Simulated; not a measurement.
A run. Input:

Input:
```yaml
crystal:
  lattice:
    - [-2.6532975157, 2.6532975157, 5.2637227162]
    - [2.6532975157, -2.6532975157, 5.2637227162]
    - [2.6532975157, 2.6532975157, -5.2637227162]
  atoms:
    - { symbol: Cu, position: [0.0, 0.0, 0.0] }
    - { symbol: Cu, position: [0.75, 0.25, 0.5] }
    - { symbol: Zn, position: [0.25, 0.75, 0.5] }
    - { symbol: Ge, position: [0.5, 0.5, 0.0] }
    - { symbol: S, position: [0.627042094, 0.6193990532, 0.4922569235] }
    - { symbol: S, position: [0.1271421297, 0.1347851705, 0.5077430765] }
    - { symbol: S, position: [0.3806009468, 0.8728578703, 0.0076430408] }
    - { symbol: S, position: [0.8652148295, 0.372957906, 0.9923569592] }
kpoints:
  mp_grid: { grid: [4, 4, 4] }
hamiltonian:
  xc: hse06
  pseudopotentials: { kind: paw }
scf:
  n_extra_bands: 8
  occupations: { method: fixed }
output:
  eigenvalues: true
  eigenstates:
    e_range: [-9.0, 9.5]
    kpoints:
      - [0.0, 0.0, 0.0]  # VBM
      - [0.0, 0.0, 0.0]  # CBM
      - [0.0, 0.0, 0.0]  # GAMMA
      - [0.5, 0.5, -0.5]  # M
      - [0.0, 0.0, 0.5]  # X
      - [0.25, 0.25, 0.25]  # P
      - [0.0, 0.5, 0.0]  # N
      - [-0.3135222544, 0.3135222544, 0.3135222544]  # S_0
      - [0.3135222544, 0.6864777456, -0.3135222544]  # S
      - [-0.1270445088, 0.1270445088, 0.5]  # R
      - [0.5, 0.5, -0.1270445088]  # G
```

Output (shortened):

```
Pseudopotential: Cu, paw, valence charge 19
Pseudopotential: Zn, paw, valence charge 12
Pseudopotential: Ge, paw, valence charge 14
Pseudopotential: S, paw, valence charge 6
Functional definition: HSE06
davidson cushion auto → on  (no smearing: the cushion is to keep the highest requested band from converging to the state above it …
Crystal: 8 atoms, lattice volume = 148.226 Å³
Basis set: ecut = 420 eV, 2913 PW (Γ)
Bands: 52, of which v1, the nominal top of the filled ones, is band 44 counted from 1 (43 counted from 0)
Symmetry: 4 space group operations
Space group: I-4 (ITA 82), of the structure as read, at distance tolerance 5.3e-5 Å
k-points: 14 of 64 (time reversal used)
SCF iter   1: F=—  HF=-24476.239728 eV  |F-HF|=—  |Δ(HF+E_count)|=         —  Δρ=1.40e-3  dr2=1.80e-3  ethr=1.77e-3  ⟨swp⟩=9.5  Hψ=3628  notcnv=0
preconditioner: auto → none
SCF iter   2: F=—  HF=-24476.243128 eV  |F-HF|=—  |Δ(HF+E_count)|=   3.40e-3  Δρ=2.19e-3  dr2=4.99e-3  ethr=2.04e-6  ⟨swp⟩=5.1  Hψ=3042  notcnv=0
SCF iter   3: F=—  HF=-24476.242361 eV  |F-HF|=—  |Δ(HF+E_count)|=   7.66e-4  Δρ=9.59e-4  dr2=1.03e-3  ethr=2.04e-6  ⟨swp⟩=4.0  Hψ=2201  notcnv=0
iter 4 solved again at ethr=4.77e-8 eV; its pass at ethr=1.17e-6 eV (dr2=4.20e-5 eV) is discarded
SCF iter   4: F=-24476.242412 eV  HF=-24476.242308 eV  |F-HF|=1.04e-4  |Δ(HF+E_count)|=   5.34e-5  Δρ=2.26e-4  dr2=3.92e-5  ethr=4.77e-8  ⟨swp⟩=4.0  Hψ=3576  notcnv=0
SCF 1 stopped early in 4 iterations: F = -24476.242412 eV  dr2 = 3.92e-5
Crystal: 8 atoms, lattice volume = 148.226 Å³
Exchange kernel: α = 0.2500, screened, ω = 0.2079 Å⁻¹, Wigner–Seitz truncation, v(0) = 1046.3383 eV·Å³, q-mesh 4×4×4, nearest image of the exchange supercell L …
Frozen-core exchange: fock
SCF iter   1: F=—  HF=-24478.139324 eV  |F-HF|=—  |Δ(HF+E_count)|=         —  Δρ=3.61e-2  dr2=1.45e0  ethr=4.46e-7  ⟨swp⟩=8.0  Hψ=4609  notcnv=0
preconditioner: auto → none
SCF iter   2: F=—  HF=-24478.296994 eV  |F-HF|=—  |Δ(HF+E_count)|=   1.58e-1  Δρ=4.23e-2  dr2=2.04e0  ethr=4.46e-7  ⟨swp⟩=7.2  Hψ=4125  notcnv=0
SCF iter   3: F=—  HF=-24477.835660 eV  |F-HF|=—  |Δ(HF+E_count)|=   4.61e-1  Δρ=2.85e-3  dr2=1.17e-2  ethr=4.46e-7  ⟨swp⟩=7.0  Hψ=3763  notcnv=0
SCF iter   4: F=—  HF=-24477.882406 eV  |F-HF|=—  |Δ(HF+E_count)|=   4.67e-2  Δρ=3.25e-3  dr2=9.36e-3  ethr=4.46e-7  ⟨swp⟩=5.0  Hψ=3178  notcnv=0
SCF iter   5: F=—  HF=-24477.880290 eV  |F-HF|=—  |Δ(HF+E_count)|=   2.12e-3  Δρ=1.42e-3  dr2=3.71e-3  ethr=4.46e-7  ⟨swp⟩=4.0  Hψ=2760  notcnv=0
SCF iter   6: F=—  HF=-24477.879658 eV  |F-HF|=—  |Δ(HF+E_count)|=   6.32e-4  Δρ=3.68e-4  dr2=3.64e-4  ethr=4.46e-7  ⟨swp⟩=4.0  Hψ=2289  notcnv=0
SCF iter   7: F=—  HF=-24477.881391 eV  |F-HF|=—  |Δ(HF+E_count)|=   1.73e-3  Δρ=9.12e-4  dr2=7.15e-4  ethr=1.82e-7  ⟨swp⟩=4.8  Hψ=2672  notcnv=0
SCF iter   8: F=—  HF=-24477.881225 eV  |F-HF|=—  |Δ(HF+E_count)|=   1.66e-4  Δρ=2.70e-4  dr2=9.66e-5  ethr=1.82e-7  ⟨swp⟩=4.0  Hψ=2151  notcnv=0
SCF iter   9: F=-24477.881204 eV  HF=-24477.881207 eV  |F-HF|=3.23e-6  |Δ(HF+E_count)|=   1.75e-5  Δρ=5.22e-5  dr2=1.23e-5  ethr=9.93e-8  ⟨swp⟩=3.0  Hψ=1749  notcnv=0
SCF 2 stopped early in 9 iterations: F = -24477.881204 eV  dr2 = 1.23e-5
hybrid outer 1: dexx = +5.760e-2 eV, tail = 2.58e-4 eV
Crystal: 8 atoms, lattice volume = 148.226 Å³
Exchange kernel: α = 0.2500, screened, ω = 0.2079 Å⁻¹, Wigner–Seitz truncation, v(0) = 1046.3383 eV·Å³, q-mesh 4×4×4, nearest image of the exchange supercell L …
Frozen-core exchange: fock
SCF iter   1: F=—  HF=-24477.880579 eV  |F-HF|=—  |Δ(HF+E_count)|=         —  Δρ=9.30e-5  dr2=1.11e-5  ethr=1.46e-6  ⟨swp⟩=3.4  Hψ=1673  notcnv=0
preconditioner: auto → none
SCF iter   2: F=—  HF=-24477.880582 eV  |F-HF|=—  |Δ(HF+E_count)|=   3.75e-6  Δρ=4.02e-5  dr2=1.71e-6  ethr=9.29e-9  ⟨swp⟩=4.4  Hψ=2764  notcnv=0
SCF iter   3: F=—  HF=-24477.880585 eV  |F-HF|=—  |Δ(HF+E_count)|=   2.70e-6  Δρ=3.61e-5  dr2=1.25e-6  ethr=1.49e-9  ⟨swp⟩=5.5  Hψ=2323  notcnv=0
SCF iter   4: F=—  HF=-24477.880585 eV  |F-HF|=—  |Δ(HF+E_count)|=   1.47e-7  Δρ=2.14e-5  dr2=5.96e-7  ethr=1.35e-9  ⟨swp⟩=3.0  Hψ=1673  notcnv=0
iter 5 solved again at ethr=8.37e-12 eV; its pass at ethr=6.07e-10 eV (dr2=7.37e-9 eV) is discarded
SCF iter   5: F=-24477.880585 eV  HF=-24477.880585 eV  |F-HF|=7.09e-9  |Δ(HF+E_count)|=   1.04e-7  Δρ=2.56e-6  dr2=2.23e-8  ethr=8.37e-12  ⟨swp⟩=4.0  Hψ=3804  notcnv=0
SCF 3 converged in 5 iterations: F = -24477.880585 eV  dr2 = 2.23e-8
hybrid outer 2: dexx = +3.558e-6 eV, tail = 2.01e-7 eV, Δε = 3.12e-3 eV (about 1.21e-4 eV left of the loop's levels)
NSCF: frozen V_eff on 11 k-points
hybrid SCF converged: 2 outer / 14 inner (+4 warm-up), last move |dexx| = 3.56e-6 eV, tail = 2.01e-7 eV
Stability not checked (fock_operator)
Free energy (F): -24477.880585 eV
Frozen-core exchange: fock
Harris-Foulkes:  -24477.880585 eV  (|F-HF|=7.09e-9)
Internal energy: -24477.880585 eV  (E = F + TS)
E sigma→0 (E₀):  -24477.880585 eV
Fermi energy:    7.434472 eV
--- Per-component energies (eV) ---
  E_band       = -1329.434941
  E_kinetic    = 1272.304482
  E_local      = -16248.583325  (includes V_loc(G=0)·N_el)
  E_nonlocal   = 1969.163631
  E_hartree    = 7158.436112
  E_xc         = -623.257185
  E_vxc        = -555.959838  (∫ρ·V_xc dr)
  E_exx        = -360.722446  (= α·E_x^exact, valence–valence)
  E_paw        = -9406.101722  (= ΣΔE_a)
  E_vpaw       = -1361.785503  (= ΣTr[D̂ρ^β])
  E_aug_tail   = 0.000478  (compensation charges beyond the density's cutoff)
  E_ewald      = -8238.571976
  E_core_change = -0.548633  (= ΣΔE_core)
  E_smearing   =  0.000000  (= −TS)
  E_closure    =  0.000000  (closes the sum)
  Σ components = -24477.880585   (vs F -24477.880585, Δ=0.00e0)
  [band-id]    e_kinetic+e_local+e_nonlocal+2·e_hartree+e_vxc+2·e_exx+e_vpaw+e_augmentation_tail = -1329.432745   (vs E_band -1329.434941, Δ=2.20e-3)
--- Band table (eV; the first three rows and the last of 14) ---
  k-point 0: bands = ["-109.3540", "-109.3207", "-65.2071", "-65.1998", "-65.1998", "-65.1726", "-65.1359", "-65.1359", "-21.1414", "-21.1399", "-21.1399", "-21.0898", "-21.0886", "-8.8299", "-6.7910", "-6.7910", "-6.7902", "-2.0955", "-1.2833", "-1.2294", …
  k-point 1: bands = ["-109.3540", "-109.3206", "-65.2071", "-65.1998", "-65.1998", "-65.1726", "-65.1359", "-65.1359", "-21.1415", "-21.1399", "-21.1399", "-21.0897", "-21.0886", "-8.4991", "-7.0880", "-6.9688", "-6.8230", "-1.9545", "-1.2807", "-1.2493", …
  k-point 2: bands = ["-109.3540", "-109.3206", "-65.2071", "-65.1998", "-65.1998", "-65.1726", "-65.1360", "-65.1359", "-21.1416", "-21.1399", "-21.1399", "-21.0896", "-21.0885", "-8.0764", "-7.1858", "-7.1313", "-7.0923", "-2.0211", "-1.3091", "-1.2411", …
  k-point 13: bands = ["-109.3540", "-109.3207", "-65.2072", "-65.1998", "-65.1998", "-65.1726", "-65.1359", "-65.1359", "-21.1414", "-21.1398", "-21.1398", "-21.0898", "-21.0886", "-8.3821", "-7.5207", "-6.8063", "-6.8063", "-2.1117", "-1.2805", "-1.2713", …
```

Cost: roughly 20 core-minutes on shared cores.

The points marked VBM and CBM come from a semilocal run.

The cell was relaxed with r²SCAN under the symmetry of its start. No spin polarisation was allowed. Spin–orbit coupling is left out wherever it is not named.

Potentials: the later of the program's two PAW sets.

The program is a plane-wave DFT code.
